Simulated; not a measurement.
An unnamed-code run. Input:

Unnamed-code input:
```yaml
crystal:
  lattice:
    - [0.0, 2.745, 2.745]
    - [2.745, 0.0, 2.745]
    - [2.745, 2.745, 0.0]
  atoms:
    - { symbol: Yb, position: [0.0, 0.0, 0.0], spin: 1.0 }
kpoints:
  mp_grid: { grid: [10, 10, 10] }
basis: { xc_grid: 2 }
hamiltonian:
  xc: pbe
  pseudopotentials: { kind: paw }
magnetization: { spin_polarized: true }
scf:
  occupations: { method: gaussian, width: 0.1 }
relax:
  f_tol: 0.02
  max_steps: 150
  cell: {}
output: { eigenvalues: true, populations: true }
```

Output (shortened):

```
WARN where an SCF of this run starts from atoms to list the orders of its open shells, Yb (site 0, from 0) starts with 0.44 μB on its 4f shell and 0.44 μB on …
Relaxation: its limit of steps is 150 (relax.max_steps)
Yb: projections on atomic orbitals take those of the free atom [Kr 4d10] 4f14 5s2 5p6 5d0 6s2, of charge +0.00 (hamiltonian.pseudopotentials.projection_atoms) …
Pseudopotentials: kind: paw
Pseudopotential: Yb, paw, valence charge 24
Functional definition: PBE
Crystal: 1 atoms, lattice volume = 41.367 Å³
Basis set: ecut = 420 eV, 869 PW (Γ), exchange–correlation on 54×54×54 points (8 copies of the dense FFT grid, shifted against one another)
Bands: 17, of which v1, the nominal top of the filled ones, is band 12 counted from 1 (11 counted from 0)
Symmetry: 48 space group operations
Space group: Fm-3m (ITA 225), of the structure as read, at distance tolerance 3.5e-5 Å
k-points: 47 of 1000
Initial density: superposition of atomic densities (chi_scale 0.1, normalization cell)
Starting moments: Σ|m| = 1 μB on 1 of 1 site
Initial wavefunctions: pseudopotential atomic-orbital guess
Eigensolver: davidson
Functional: x = pbe(κ = 0.804, μ = 0.2195149727645171), c = pbe(β = 0.06672455060314922)
Mixer restart at iter 1: flushing history
all-band conjugate gradients solve this SCF's bands
spin=Collinear: Kerker preconditioning applied to the charge; magnetization (m = ρ↑ − ρ↓) channel mixes plain (no charge-response kernel on spin).
WARN: the starting moments were not kept: the SCF closed with an absolute magnetisation of 2.2e-5 μB, where they sum to 1 μB in size (1 site) …
SCF 1 converged in 15 iterations: F = -13794.983586 eV  dr2 = 8.04e-9
relax step   1: F+E_penalty+E_count = -13794.98358574 eV  Δ(F+E_penalty+E_count) = +0.000e0 eV  max|allowed force component| = 0.000e0 eV/Å  Δτ_max = 0.0000 Å  P = -2.202 GPa  Ω = 41.367 Å³  (15 SCF iters, dr2 threshold 1.00e-7 eV, accepted)
density extrapolation: transplant  |δρ|_rms = 6.003e-2 e/Å³  SAD shift = 4.897e-2 e/Å³
Crystal: 1 atoms, lattice volume = 39.107 Å³
Basis set: ecut = 420 eV, 749 PW (Γ), exchange–correlation on 54×54×54 points (8 copies of the dense FFT grid, shifted against one another)
Initial density: handed on by an earlier stage of this run
Starting moments: Σ|m| = 1 μB on 1 of 1 site; this step starts from the density that it was given
Initial wavefunctions: those handed on with the density
spin=Collinear: Kerker preconditioning applied to the charge; magnetization (m = ρ↑ − ρ↓) channel mixes plain (no charge-response kernel on spin).
the starting moments were not kept: the SCF closed with an absolute magnetisation of 3.1e-5 μB, where they sum to 1 μB in size (1 site) …
SCF 2 converged in 12 iterations: F = -13795.010858 eV  dr2 = 2.97e-9
relax step   2: F+E_penalty+E_count = -13795.01085843 eV  Δ(F+E_penalty+E_count) = -2.727e-2 eV  max|allowed force component| = 0.000e0 eV/Å  Δτ_max = 0.0000 Å  P = -1.525 GPa  Ω = 39.107 Å³  energy of the carried Pulay correction = +7.211e-4 eV  (12 SCF …
density extrapolation: transplant  |δρ|_rms = 6.098e-2 e/Å³  SAD shift = 1.055e-1 e/Å³
Crystal: 1 atoms, lattice volume = 34.831 Å³
Basis set: ecut = 420 eV, 701 PW (Γ), exchange–correlation on 54×54×54 points (8 copies of the dense FFT grid, shifted against one another)
spin=Collinear: Kerker preconditioning applied to the charge; magnetization (m = ρ↑ − ρ↓) channel mixes plain (no charge-response kernel on spin).
the starting moments were not kept: the SCF closed with an absolute magnetisation of 1.9e-5 μB, where they sum to 1 μB in size (1 site) …
SCF 3 converged in 12 iterations: F = -13795.028512 eV  dr2 = 5.35e-10
relax step   3: F+E_penalty+E_count = -13795.02851187 eV  Δ(F+E_penalty+E_count) = -1.765e-2 eV  max|allowed force component| = 0.000e0 eV/Å  Δτ_max = 0.0000 Å  P = +0.508 GPa  Ω = 34.831 Å³  energy of the carried Pulay correction = +2.295e-3 eV  (12 SCF …
density extrapolation: transplant  |δρ|_rms = 6.283e-2 e/Å³  SAD shift = 2.394e-2 e/Å³
Crystal: 1 atoms, lattice volume = 35.737 Å³
Basis set: ecut = 420 eV, 725 PW (Γ), exchange–correlation on 54×54×54 points (8 copies of the dense FFT grid, shifted against one another)
spin=Collinear: Kerker preconditioning applied to the charge; magnetization (m = ρ↑ − ρ↓) channel mixes plain (no charge-response kernel on spin).
the starting moments were not kept: the SCF closed with an absolute magnetisation of 1.2e-5 μB, where they sum to 1 μB in size (1 site) …
SCF 4 converged in 11 iterations: F = -13795.029505 eV  dr2 = 7.98e-12
relax step   4: F+E_penalty+E_count = -13795.02950531 eV  Δ(F+E_penalty+E_count) = -9.934e-4 eV  max|allowed force component| = 0.000e0 eV/Å  Δτ_max = 0.0000 Å  P = -0.019 GPa  Ω = 35.737 Å³  energy of the carried Pulay correction = +1.936e-3 eV  (11 SCF …
Crystal: 1 atoms, lattice volume = 35.737 Å³
Basis set: ecut = 420 eV, 725 PW (Γ), exchange–correlation on 50×50×50 points (8 copies of the dense FFT grid, shifted against one another)
Initial wavefunctions: pseudopotential atomic-orbital guess (no wavefunctions were taken with the density)
spin=Collinear: Kerker preconditioning applied to the charge; magnetization (m = ρ↑ − ρ↓) channel mixes plain (no charge-response kernel on spin).
the starting moments were not kept: the SCF closed with an absolute magnetisation of 8.4e-7 μB, where they sum to 1 μB in size (1 site) …
SCF 5 converged in 8 iterations: F = -13795.028379 eV  dr2 = 9.95e-12
relax step   5: F+E_penalty+E_count = -13795.02837874 eV  Δ(F+E_penalty+E_count) = +1.127e-3 eV  max|allowed force component| = 0.000e0 eV/Å  Δτ_max = 0.0000 Å  P = -0.067 GPa  Ω = 35.737 Å³  stress off target by 6.66e-2 GPa  SCF on the basis re-selected at …
density extrapolation: transplant  |δρ|_rms = 6.239e-2 e/Å³  SAD shift = 2.885e-3 e/Å³
Crystal: 1 atoms, lattice volume = 35.626 Å³
spin=Collinear: Kerker preconditioning applied to the charge; magnetization (m = ρ↑ − ρ↓) channel mixes plain (no charge-response kernel on spin).
the starting moments were not kept: the SCF closed with an absolute magnetisation of 6.1e-6 μB, where they sum to 1 μB in size (1 site) …
SCF 6 converged in 9 iterations: F = -13795.028436 eV  dr2 = 1.48e-10
relax step   6: F+E_penalty+E_count = -13795.02843604 eV  Δ(F+E_penalty+E_count) = -5.729e-5 eV  max|allowed force component| = 0.000e0 eV/Å  Δτ_max = 0.0000 Å  P = -0.005 GPa  Ω = 35.626 Å³  energy of the carried Pulay correction = +3.246e-5 eV  (9 SCF …
Crystal: 1 atoms, lattice volume = 35.626 Å³
spin=Collinear: Kerker preconditioning applied to the charge; magnetization (m = ρ↑ − ρ↓) channel mixes plain (no charge-response kernel on spin).
the starting moments were not kept: the SCF closed with an absolute magnetisation of 3.7e-7 μB, where they sum to 1 μB in size (1 site) …
SCF 7 converged in 8 iterations: F = -13795.028400 eV  dr2 = 2.38e-13
relax step   7: F+E_penalty+E_count = -13795.02839958 eV  Δ(F+E_penalty+E_count) = +3.645e-5 eV  max|allowed force component| = 0.000e0 eV/Å  Δτ_max = 0.0000 Å  P = -0.006 GPa  Ω = 35.626 Å³  stress off target by 5.81e-3 GPa  SCF on the basis re-selected at …
the relaxation's final electronic state is not compared with the one that a single-point calculation of its input finds at the relaxed geometry …
SCF converged after 8 iterations
Magnetization: 0.0000 μB (12.0000 up, 12.0000 down)
Absolute magnetization: 0.0000 μB (∫|ρ↑−ρ↓|, with the PAW one-centre terms)
Spin contamination: 0.0000 ħ² per cell (⟨S²⟩ above its minimum at these occupations)
Per-site moments (μB) at R_I (Å): [(5.542651479261781e-8, 1.5235309623630413)]
Free energy (F): -13795.028400 eV
Harris-Foulkes:  -13795.028400 eV  (|F-HF|=0.00e0)
Internal energy: -13795.023448 eV  (E = F + TS)
E sigma→0 (E₀):  -13795.025924 eV
Entropy (-TS):   -0.004951 eV (-4.951 meV/atom)
Fermi energy:    10.779855 eV
--- Per-component energies (eV) ---
  E_band       = 2.513495
  E_kinetic    = 353.811773
  E_local      = -6269.226197  (includes V_loc(G=0)·N_el)
  E_nonlocal   = 551.019726
  E_hartree    = 2726.915744
  E_xc         = -162.844290
  E_vxc        = -202.724263  (∫ρ·V_xc dr)
  E_paw        = -7354.475162  (= ΣΔE_a)
  E_vpaw       = 115.800924  (= ΣTr[D̂ρ^β])
  E_aug_tail   = 0.000003  (compensation charges beyond the density's cutoff)
  E_ewald      = -3640.225045
  E_smearing   = -0.004951  (= −TS)
  E_closure    = 0.000000  (closes the sum)
  Σ components = -13795.028400   (vs F -13795.028400, Δ=0.00e0)
--- Forces (eV/Å), atoms counted from 1 ---
  atom   1  Yb     0.00000000     0.00000000     0.00000000
  max |Σ_I F_I| component: 0.0 eV/Å
--- Stress (GPa, compression-positive) ---
       -0.005809       0.000000       0.000000
        0.000000      -0.005809       0.000000
        0.000000       0.000000      -0.005809
  P = ⅓ Tr σ = -0.0058 GPa (-0.058 kbar)
  The stress holds the Pulay correction. Without it, at fixed plane waves, as pw.x and ABINIT print it: P = -0.0526 GPa
  The stress includes an estimate of the error left by incomplete SCF convergence (largest component 0.0000 GPa).
--- Band table (eV; the first three rows and the last of 94) ---
  k-point 0 ↑: bands = ["-40.8376", "-13.0536", "-13.0536", "-13.0536", "5.5735", "10.2830", "10.3796", "10.3796", "10.3796", "10.4761", "10.4761", "10.4761", "13.6506", "13.6506", "13.6506", "15.8043", "15.8043"]
  k-point 1 ↑: bands = ["-40.8359", "-13.0886", "-13.0582", "-13.0582", "5.8071", "10.2854", "10.3753", "10.3852", "10.3852", "10.4631", "10.4631", "10.4765", "13.3431", "13.7663", "13.7663", "15.6668", "15.6668"]
  k-point 2 ↑: bands = ["-40.8316", "-13.1788", "-13.0703", "-13.0703", "6.4682", "10.2936", "10.3643", "10.3989", "10.3989", "10.4355", "10.4355", "10.4774", "12.6730", "13.9257", "13.9257", "15.5817", "15.5817"]
  k-point 46 ↓: bands = ["-40.8145", "-13.3157", "-13.2529", "-13.1852", "10.2308", "10.3498", "10.3762", "10.3776", "10.3936", "10.4104", "10.4377", "10.6693", "11.3370", "11.8292", "13.9317", "17.8594", "17.9885"]
  band table: 17 of 17 bands, residual norms ≤ 1.0e-3 eV
--- Relaxed structure (5 steps of the walk, 5 accepted, 2 SCFs on fresh bases) ---
  F+E_penalty+E_count = -13795.02839958 eV   max|allowed force component| = 0.000e0 eV/Å   (the final SCF, on the basis selected at the relaxed cell)
to start a new deck from the relaxed geometry:
  cell:  # Å, volume = 35.6260 Å³
    - [0.0, 2.6116341208110865, 2.611634120811087]
    - [2.6116341208110865, 0.0, 2.611634120811087]
    - [2.6116341208110865, 2.6116341208110865, 0.0]
  atoms:
    - { symbol: Yb, position: [0.0, 0.0, 0.0] }
--- Löwdin populations: 1 site ---
  site symbol       q [e]    m [muB]
     0     Yb     23.9722     0.0000
  spilling = 0.001157 (of n_electrons = 24.000000)
```

Cost: around 40 core-seconds (rough) on shared cores.

Symmetry was held in the PBE relaxation. The workflow began spin-polarised and lost its moments. The 4f shell is in the valence. No Hubbard U is applied. Spin–orbit coupling is left out wherever it is not named.

Potentials: the later of the program's two PAW sets.

The unnamed code is a plane-wave DFT program.
